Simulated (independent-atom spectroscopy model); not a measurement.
Model calculation of the refractive index n = 1 − δ + i β from Henke atomic scattering factors, independent atoms; the tables cover 30 eV to 30 keV.

The intended calculation: Nb₉IrSe₂₀, density 6.074 g/cm³, photon energy 676.8 eV.

Problem. The run returned δ = 1.755e+00 and β = 6.781e-01. What was wrong with the input?

Solution. The density was typed in kg/m³, 1000 times too large, and δ and β scale with it. The sound input gives δ = 1.755e-03 and β = 6.781e-04. The typed input was:

```yaml
formula: Nb9IrSe20
density: 6074   # g/cm3
photon_energy: 676.8   # eV
```
